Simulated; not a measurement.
A plane-wave DFT run (scalar-relativistic PAW potentials unless the input names others): input and command.

```yaml
crystal:
  lattice:
    - [3.3790994137, 0.0, 0.0]
    - [0.0, 4.7787682194, 0.0]
    - [0.0, 0.0, 26.1681523291]
  atoms:
    - { symbol: Sc, position: [0.5, 0.0, 0.3248223219] }
    - { symbol: Al, position: [0.0, 0.5, 0.3248223219] }
    - { symbol: Sc, position: [0.5, 0.5, 0.4161311801] }
    - { symbol: Al, position: [0.0, 0.0, 0.4161311801] }
    - { symbol: Sc, position: [0.5, 0.0, 0.5055228519] }
    - { symbol: Al, position: [0.0, 0.5, 0.5115232755] }
    - { symbol: Sc, position: [0.5, 0.5, 0.603609067] }
    - { symbol: Al, position: [0.0, 0.0, 0.5975089805] }
    - { symbol: W, position: [0.5, 0.5, 0.6999326905], spin: 4.0 }
basis:
  ecutwfc: 420
kpoints:
  mp_grid: { grid: [9, 6, 1] }
hamiltonian:
  xc: pbe
scf:
  occupations: { method: fermi_dirac, width: 1.0 }
  max_iter: 50
output:
  forces: true
  eigenvalues: true
magnetization:
  spin_polarized: true
efield:
  axis: 3
  dipole_correction: true
  ramp_width: 0.04
```

```bash
dft run input.yaml --threads 1 --pin off --max-ram 2560MiB --backend cpu --events-out ev --progress --plain --runs-dir out
```

Abridged log:
```
Basis set: ecut = 420 eV, 8251 PW (Γ), exchange–correlation on 48×64×360 points (8 copies of the dense FFT grid, shifted against one another)
Bands: 101, of which v1, the nominal top of the filled ones, is band 35 counted from 1 (34 counted from 0)
Symmetry: 4 space group operations
k-points: 20 of 54
SCF iter   1: F=—  HF=-21091.495989 eV  |F-HF|=—  |Δ(HF+E_count)|=         —  Δρ=3.13e-2 (↑3.13e-2 ↓1.76e-2) dr2=7.19e1  dr2_m=1.62e0  M=1.164 μB ∫|m|=1.198 μB  β_m=0.42  ethr=3.10e-3  p= 0.000 e·Å  D=-6.77e-7 V/Å  ΔV_dip=0.00 eV  dr2_dipole=1.22e1  V_vac-E_F(+/−)=7.20/7.20 eV  ⟨swp⟩=9.3  Hψ=22687  notcnv=0
Mixer restart at iter 1: flushing history
efield: sawtooth ramp at fractional position 0.9924 (placed from the atoms, in the widest stretch of the axis that holds none; the zero of the levels goes with the place), width 0.0400; the density the first Hamiltonian is built on has a dipole p =  0.000 e·Å; the dipole correction subtracts the counter field D = -6.77e-7 V/Å, which shifts the + side's vacuum level by +0.00 eV against the − side's; the planar-averaged density in the ramp window peaks in size at 1.0e-6 e/Å³
spin=Collinear: LDOS preconditioning applied to the charge; magnetization (m = ρ↑ − ρ↓) channel mixes plain (no charge-response kernel on spin).
SCF iter   2: F=—  HF=-21089.529066 eV  |F-HF|=—  |Δ(HF+E_count)|=    1.97e0  Δρ=2.12e-2 (↑2.12e-2 ↓1.24e-2) dr2=3.10e1  dr2_m=8.01e-1  M=0.766 μB ∫|m|=0.783 μB  β_m=0.60  ethr=3.10e-3  p=0.011 e·Å  D=4.85e-3 V/Å  ΔV_dip=-0.13 eV  dr2_dipole=4.98e0  V_vac-E_F(+/−)=6.21/6.33 eV  ⟨swp⟩=1.0  Hψ=4680  notcnv=0
density mixer auto → msr1: a metal under ldos (density of states about μ 1.78 of a free-electron gas's, 56 screened modes)
SCF iter   3: F=—  HF=-21087.742921 eV  |F-HF|=—  |Δ(HF+E_count)|=    1.79e0  Δρ=2.29e-3 (↑2.02e-3 ↓2.29e-3) dr2=3.53e-1  dr2_m=7.28e-3  M=-0.073 μB ∫|m|=0.107 μB  β_m=0.72  ethr=3.10e-3  p=0.012 e·Å  D=5.12e-3 V/Å  ΔV_dip=-0.13 eV  dr2_dipole=1.52e-1  V_vac-E_F(+/−)=4.42/4.55 eV  ⟨swp⟩=2.1  Hψ=5620  notcnv=0
SCF iter   4: F=—  HF=-21087.698567 eV  |F-HF|=—  |Δ(HF+E_count)|=   4.44e-2  Δρ=6.39e-4 (↑6.38e-4 ↓6.39e-4) dr2=2.53e-2  dr2_m=3.78e-4  M=0.016 μB ∫|m|=0.025 μB  β_m=0.71  ethr=5.04e-4  p=-0.014 e·Å  D=-6.03e-3 V/Å  ΔV_dip=0.16 eV  dr2_dipole=7.43e-4  V_vac-E_F(+/−)=5.04/4.88 eV  ⟨swp⟩=1.6  Hψ=4816  notcnv=0
SCF iter   5: F=—  HF=-21087.697684 eV  |F-HF|=—  |Δ(HF+E_count)|=   8.83e-4  Δρ=2.90e-4 (↑2.72e-4 ↓2.90e-4) dr2=2.82e-3  dr2_m=1.52e-4  M=0.007 μB ∫|m|=0.011 μB  β_m=0.81  ethr=3.61e-5  p=-0.018 e·Å  D=-7.53e-3 V/Å  ΔV_dip=0.20 eV  dr2_dipole=9.96e-6  V_vac-E_F(+/−)=5.10/4.91 eV  ⟨swp⟩=2.1  Hψ=6086  notcnv=0
SCF iter   6: F=—  HF=-21087.698336 eV  |F-HF|=—  |Δ(HF+E_count)|=   6.52e-4  Δρ=1.08e-4 (↑9.34e-5 ↓1.08e-4) dr2=3.47e-4  dr2_m=5.57e-6  M=0.003 μB ∫|m|=0.005 μB  β_m=0.77  ethr=4.03e-6  p=-0.021 e·Å  D=-9.10e-3 V/Å  ΔV_dip=0.24 eV  dr2_dipole=1.10e-5  V_vac-E_F(+/−)=5.14/4.90 eV  ⟨swp⟩=2.1  Hψ=6302  notcnv=0
SCF iter   7: F=—  HF=-21087.698450 eV  |F-HF|=—  |Δ(HF+E_count)|=   1.14e-4  Δρ=2.46e-5 (↑2.29e-5 ↓2.46e-5) dr2=1.50e-5  dr2_m=5.80e-7  M=0.001 μB ∫|m|=0.002 μB  β_m=0.72  ethr=4.95e-7  p=-0.022 e·Å  D=-9.36e-3 V/Å  ΔV_dip=0.25 eV  dr2_dipole=4.21e-6  V_vac-E_F(+/−)=5.15/4.91 eV  ⟨swp⟩=3.0  Hψ=7506  notcnv=0
SCF iter   8: F=—  HF=-21087.698450 eV  |F-HF|=—  |Δ(HF+E_count)|=   1.83e-7  Δρ=1.15e-5 (↑1.14e-5 ↓1.15e-5) dr2=1.47e-6  dr2_m=3.74e-7  M=0.001 μB ∫|m|=0.001 μB  β_m=0.86  ethr=2.15e-8  p=-0.022 e·Å  D=-9.51e-3 V/Å  ΔV_dip=0.25 eV  dr2_dipole=2.14e-7  V_vac-E_F(+/−)=5.15/4.91 eV  ⟨swp⟩=3.3  Hψ=7834  notcnv=0
SCF iter   9: F=—  HF=-21087.698451 eV  |F-HF|=—  |Δ(HF+E_count)|=   9.26e-7  Δρ=4.37e-6 (↑4.37e-6 ↓4.26e-6) dr2=5.84e-7  dr2_m=9.89e-9  M=0.000 μB ∫|m|=0.000 μB  β_m=0.75  ethr=2.09e-9  p=-0.022 e·Å  D=-9.57e-3 V/Å  ΔV_dip=0.25 eV  dr2_dipole=1.18e-7  V_vac-E_F(+/−)=5.16/4.91 eV  ⟨swp⟩=4.0  Hψ=9415  notcnv=0
SCF iter  10: F=—  HF=-21087.698451 eV  |F-HF|=—  |Δ(HF+E_count)|=   4.61e-8  Δρ=9.85e-7 (↑9.85e-7 ↓9.57e-7) dr2=1.21e-8  dr2_m=1.93e-9  M=0.000 μB ∫|m|=0.000 μB  β_m=0.79  ethr=8.34e-10  p=-0.022 e·Å  D=-9.57e-3 V/Å  ΔV_dip=0.25 eV  dr2_dipole=3.82e-10  V_vac-E_F(+/−)=5.16/4.91 eV  ⟨swp⟩=3.5  Hψ=7967  notcnv=0
SCF iter  11: F=—  HF=-21087.698451 eV  |F-HF|=—  |Δ(HF+E_count)|=   3.08e-8  Δρ=4.15e-7 (↑4.15e-7 ↓3.29e-7) dr2=3.06e-9  dr2_m=2.92e-10  M=0.000 μB ∫|m|=0.000 μB  β_m=0.81  ethr=1.73e-11  p=-0.022 e·Å  D=-9.56e-3 V/Å  ΔV_dip=0.25 eV  dr2_dipole=5.27e-10  V_vac-E_F(+/−)=5.16/4.91 eV  ⟨swp⟩=4.3  Hψ=10575  notcnv=0
SCF iter  12: F=-21087.698451 eV  HF=-21087.698451 eV  |F-HF|=1.10e-9  |Δ(HF+E_count)|=   8.16e-8  Δρ=1.65e-7 (↑1.61e-7 ↓1.65e-7) dr2=3.69e-10  dr2_m=4.43e-11  M=0.000 μB ∫|m|=0.000 μB  ethr=4.37e-12  p=-0.022 e·Å  D=-9.56e-3 V/Å  ΔV_dip=0.25 eV  dr2_dipole=1.00e-11  V_vac-E_F(+/−)=5.16/4.91 eV  ⟨swp⟩=12.8  Hψ=22785  notcnv=0
SCF 1 converged in 12 iterations: F = -21087.698451 eV  dr2 = 3.69e-10
WARN: the starting moments were not kept: the SCF closed with an absolute magnetisation of 2.6e-5 μB, where they sum to 4 μB in size (1 site). That is at most 0.1 of that sum. Measured as dr2_m measures the in/out step, that magnetisation stands 5.0e-11 eV from none, at or under the dr2_threshold of 1.0e-7 eV: it is no larger than a step whose dr2_m would equal this threshold. The system may hold no moment; this SCF shows only that its start led to no more than that. To try another start: raise the starting moments (crystal.atoms[].spin, magnetization.per_species, magnetization.initial_magneti ...
SCF converged after 12 iterations
Magnetization: 0.0000 μB (35.0000 up, 35.0000 down)
Absolute magnetization: 0.0000 μB (∫|ρ↑−ρ↓|, with the PAW one-centre terms)
Spin contamination: 0.0000 ħ² per cell (⟨S²⟩ above its minimum at these occupations)
Per-site moments (μB) at R_I (Å): [(2.36371327e-8, 1.20713419), (5.28975132e-9, 1.20713419), (-4.58097740e-8, 1.20713419), (-1.25438833e-8, 1.19029692), (-3.57294707e-7, 1.19029692), (1.86477573e-9, 1.20887063), (1.87356007e-6, 1.03975214), (-7.08914765e-7, 1.20892875), (8.30215659e-6, 1.03975214)]
Free energy (F): -21087.698451 eV
Harris-Foulkes:  -21087.698451 eV  (|F-HF|=1.10e-9)
Internal energy: -21060.971350 eV  (E = F + TS)
E sigma→0 (E₀):  -21074.334901 eV
Entropy (-TS):   -26.727101 eV (-2969.678 meV/atom)
Fermi energy:    1.457377 eV
Dipole field:    D = -0.009563 V/Å  (p = -0.022332 e·Å, saw-weighted, corrected)
Work function:   Φ+ = 5.1575 eV (in doubt: plateau slope 3.0e-2 eV/Å)   Φ− = 4.9109 eV (in doubt: plateau slope 3.1e-2 eV/Å)
Levels:          The Fermi level and band energies are counted from a zero that moves with the ramp; work functions are not
Vacuum region:   at the solve's end the planar-averaged density reaches 1.29e-4 e/Å³ inside the ramp window [0.9542, 0.0706] (bound 1e-5 e/Å³)
--- Forces (eV/Å), atoms counted from 1 ---
  atom   1  Sc     0.00000000     0.00000000    -0.61182642
  atom   2  Al     0.00000000     0.00000000    -0.28506069
  atom   3  Sc     0.00000000     0.00000000     0.25709614
  atom   4  Al     0.00000000     0.00000000    -0.19460772
  atom   5  Sc     0.00000000     0.00000000     0.26036591
  atom   6  Al     0.00000000     0.00000000    -0.14800868
  atom   7  Sc     0.00000000     0.00000000    -1.19202338
  atom   8  Al     0.00000000     0.00000000     0.64320386
  atom   9  W      0.00000000     0.00000000     1.27131724
```

Problem. What should be changed?

Solution. The fault is a smearing of electronvolts (scf.occupations: {"method": "gaussian", "width": 0.1} → {"method": "fermi_dirac", "width": 1.0}, the first being the value of the sound run). Setting it back cures it. The log, from which this was withheld above, says: «WARN: efield: at this solve's end the planar-averaged density reaches 1.29e-4 e/Å³ inside the ramp window [0.9542, 0.0706] (bound 1e-5 e/Å³); the window's nearer edge stands 6.65 Å from this solve's nearest atom along the axis. Its work functions, free energy, forces, stress, dipole, levels and responses can be off …» The run converged all the same, with an energy at zero smearing 135 meV/atom below the reference's, largest force 1.271 eV/Å, no gap on the mesh, so convergence alone doesn't show that an input is right. A reference run on usual settings, whose relaxation ended at this geometry, converged, and the end of its own relaxation has largest force 0.723 eV/Å (on an atom or along a direction that it held fixed), no gap on the mesh.

It took 2.1 min on 1 thread of Intel(R) Xeon(R) 6975P-C (Granite Rapids) (shared host), peak memory 1.7 GiB.